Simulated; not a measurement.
Q: Each is relaxed and computed with plane-wave PAW r²SCAN+D4. Which is the only metal?
A) AgF2, Pbca (Ag on 4a, F on 8c)
B) C8H, P3m1 (Pearson symbol hP9)
C) AgC6, P6/mmm (C on 6j, Ag on 1b)
D) C3H, sheets of benzene-1,3,5-triyl joined by acetylene, stacked eclipsed, P6/mmm (C on 6l, C on 6l, H on 6l, C on 6l)

A: C, AgC6, P6/mmm (C on 6j, Ag on 1b). AgC6: metal; C3H: gap 1.92 eV (indirect); C8H: gap 0.57 eV (indirect); AgF2: gap 0.73 eV (indirect). Spin orders computed, not proven ground states: C8H, P3m1 (Pearson symbol hP9) ferrimagnetic; AgF2, Pbca (Ag on 4a, F on 8c) antiferromagnetic. Constructed cells (hypothetical: graphite with Ag or H put between its sheets, and a framework of benzene rings joined by acetylene links): AgC6, P6/mmm (C on 6j, Ag on 1b); C3H, P6/mmm (C on 6l, C on 6l, H on 6l, C on 6l); C8H, P3m1 (Pearson symbol hP9). Standing as an ambient phase not checked: AgF2, Pbca (Ag on 4a, F on 8c). All cells were relaxed under the symmetry of their starts (and spin orders); stability against distortions was not tested throughout. Rows with no word on spin ran without spin polarisation. Scalar-relativistic: spin–orbit coupling is off unless named, which matters more the heavier the elements.

Potentials: the later of the program's two PAW sets.
